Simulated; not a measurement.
## Energy ranking of Ti3Ge2 structures

Method: DFT PBE, scalar-relativistic, plane waves, PAW. All cells share a 420 eV cutoff and Γ-centred k meshes spaced at most about 0.3 Å⁻¹ (about 0.25 or finer for metals, 2π included). Cells run with spin keep no moment; the others have no spin polarisation.

Energies over the elements count from the elements' standard structures at the same level, with no fitted energy shifts.

All energies are static (0 K, no zero-point motion). The comparison covers the computed candidates alone.

Invented guesses were relaxed alike, and ends that match in structure were merged. ΔE counts from the first row. Coordination counts Ge atoms around Ti (those within 1.25 times the shortest such distance or 1.15 times the sum of covalent radii, 1.27 where that leaves under three; a plus sign parts nearer from farther groups; a slash parts the counts of unlike sites). The ends were matched against large subsets of the Crystallography Open Database and the Materials Project, so a missing match doesn't prove that a structure is unreported.

| # | reached from | type and space group | atoms | Å³/atom | coordination | ΔE (meV/atom) | gap on mesh (eV) | in databases |
| --- | --- | --- | --- | --- | --- | --- | --- | --- |
| 1 | Al3Cu2 type (P-3m1) | P-3m1 (No. 164) | 5 | 18.0 | Ti 5/6 | 0 | 0.00 | no match |
| 2 | Li3In2 type (R-3m) | R-3m (No. 166) | 5 | 16.5 | Ti 1+3/2+6 | 199 | 0.00 | no match |
| 3 | Mg3P2 type (Pn-3m) | Pn-3m (No. 224) | 10 | 21.3 | Ti 4 | 345 | 0.00 | no match |
| 4 | random cell | Pm-3m (No. 221) | 5 | 20.4 | Ti 2+4 | 670 | 0.00 | no match |

The lowest: Space group P-3m1 (No. 164), trigonal, a = 4.445 Å, c = 5.271 Å. Around Ti on a site of symmetry -3m lie 6 Ge at 2.84 Å and 6 Ti at 2.94 Å; Ti on a site of symmetry 3m has 5 Ge at 2.58–2.67 Å and 3 Ti at 2.94 Å; Ge has 5 Ti at 2.58–2.67 Å and 3 Ti at 2.84 Å. Its energy over the elements is −0.36 eV/atom. A negative formation energy is needed for stability but isn't enough: competing phases decide. An observed structure of this formula, if there is one, may be missing.

```xyz
5
Lattice="4.4446 0.0000 0.0000 -2.2223 3.8491 0.0000 0.0000 0.0000 5.2709" Properties=species:S:1:pos:R:3 pbc="T T T"
Ti    0.0000    0.0000    0.0000
Ti    0.0000    2.5661    1.4434
Ti    2.2223    1.2830    3.8275
Ge    0.0000    2.5661    4.0467
Ge    2.2223    1.2830    1.2242
```

The second: Space group R-3m (No. 166), trigonal, a = 4.629 Å, c = 13.366 Å. Around Ti on a site of symmetry -3m lie 2 Ge at 2.73 Å, 6 Ti at 2.80 Å and 6 Ge at 3.18 Å; Ti on a site of symmetry 3m is surrounded by 1 Ge at 2.55 Å, 4 Ti at 2.80 Å, 3 Ge at 2.82 Å, 3 Ti at 3.14 Å and 3 Ge at 3.28 Å; around Ge lie 1 Ti at 2.55 Å, 4 Ti at 2.73–2.82 Å, 3 Ge at 2.86 Å and 6 Ti at 3.18–3.28 Å. Counting Ge atoms around Ti, the first has Ti 5/6 and the second has Ti 1+3/2+6. Cells relaxed within their symmetry can be saddle points.

Space group R-3m:H (No. 166). a = 4.629 Å, b = 4.629 Å, c = 13.366 Å, α = 90.00°, β = 90.00°, γ = 120.00°
| atom | site | symmetry | x | y | z |
| --- | --- | --- | --- | --- | --- |
| Ti | 3a | -3m | 0.0000 | 0.0000 | 0.0000 |
| Ti | 6c | 3m | 0.6667 | 0.3333 | 0.7287 |
| Ge | 6c | 3m | 0.0000 | 0.0000 | 0.7956 |

Some candidate types were left out of the draw beforehand, so a known form may be missing.
